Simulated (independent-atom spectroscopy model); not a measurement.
## X-ray reflectivity of Sc / In / Ti / Au / InP

Simulated: specular X-ray reflectivity by Parratt recursion with Névot-Croce roughness and Henke factors; no beam divergence or background; θ is the grazing angle of incidence, not 2θ. Photon energy 6930.3 eV; layers from the top.

```
layer  density (g/cm³)  thickness (nm)  roughness of its top (nm)
   Sc             2.93            10.4                       0.36
   In             6.53            4.97                       0.44
   Ti             3.94            3.06                       0.27
   Au            16.48            5.39                       0.24
  InP             4.81       substrate                       0.91
```

| θ (°) | log₁₀ R |
| --- | --- |
| 0.1 | -0.03 |
| 0.15 | -0.05 |
| 0.2 | -0.08 |
| 0.25 | -0.12 |
| 0.3 | -0.19 |
| 0.35 | -0.39 |
| 0.4 | -0.73 |
| 0.45 | -0.62 |
| 0.5 | -0.74 |
| 0.55 | -1.15 |
| 0.6 | -0.89 |
| 0.65 | -0.77 |
| 0.7 | -0.88 |
| 0.75 | -1.12 |
| 0.8 | -1.30 |
| 0.85 | -1.43 |
| 0.9 | -1.68 |
| 0.95 | -2.18 |
| 1 | -2.98 |
| 1.05 | -3.11 |
| 1.1 | -2.86 |
| 1.15 | -2.72 |
| 1.2 | -2.67 |
| 1.25 | -2.76 |
| 1.3 | -2.86 |
| 1.35 | -2.76 |
| 1.4 | -2.64 |
| 1.45 | -2.68 |
| 1.5 | -2.93 |
| 1.55 | -3.44 |
| 1.6 | -3.71 |
| 1.65 | -3.44 |
| 1.7 | -3.39 |
| 1.75 | -3.59 |
| 1.8 | -3.85 |
| 1.85 | -3.77 |
| 1.9 | -3.56 |
| 1.95 | -3.49 |
| 2 | -3.56 |
| 2.05 | -3.80 |
| 2.1 | -4.12 |
| 2.15 | -4.12 |
| 2.2 | -3.91 |
| 2.25 | -3.85 |
| 2.3 | -3.96 |
| 2.35 | -4.14 |
| 2.4 | -4.12 |
| 2.45 | -3.93 |
| 2.5 | -3.83 |
| 2.55 | -3.87 |
| 2.6 | -4.03 |
| 2.65 | -4.24 |
| 2.7 | -4.33 |
| 2.75 | -4.28 |
| 2.8 | -4.28 |
| 2.85 | -4.42 |
| 2.9 | -4.70 |
| 2.95 | -4.91 |
| 3 | -4.77 |
| 3.05 | -4.62 |

The reflectivity stays below one half from 0.35° on. Away from its ends the grid shows 10 minima deeper than 0.02 in log₁₀ R, and log₁₀ R is -4.6 at 3.05°.
